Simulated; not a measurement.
GaIr3C (anti-perovskite, Pm-3m) under volume change, r²SCAN in a plane-wave PAW code, scaled uniformly.

```tsv
V (Å³/atom)	E − E(relaxed) (meV/atom)	P (GPa)
12.196	112.0	32.57
12.598	46.7	19.78
13.000	…	…
13.403	0.0	-0.01
13.805	9.8	-7.61
14.207	…	…
14.609	79.1	-19.30
```

Task: What belongs in the gaps?

Result: 
- 13.000, E − E(relaxed) (meV/atom): 11.0
- 13.000, P (GPa): 9.03
- 14.207, E − E(relaxed) (meV/atom): 37.2
- 14.207, P (GPa): -13.98

Task: What does a third-order Birch–Murnaghan fit give for V₀, B₀ and B′?

Result: V₀ = 13.40 Å³/atom, B₀ = 275 GPa, B′ = 4.8.

The start of the workflow was typed in or built on a structure type; neither database checked (COD, Materials Project) lists it. Whether it is the stable phase at ambient conditions was not checked. Symmetry was held in the r²SCAN relaxation; its stability against distortions is not shown here. The run is not spin-polarised. Its formation energy is positive at this level, so the cell may be metastable or incomplete. Spin–orbit coupling is left out wherever it is not named.

Potentials: the earlier of the program's two PAW sets. The files were generated under PBE; for other functionals the program regenerates the frozen cores, and for LDA and PBEsol the local potential too.
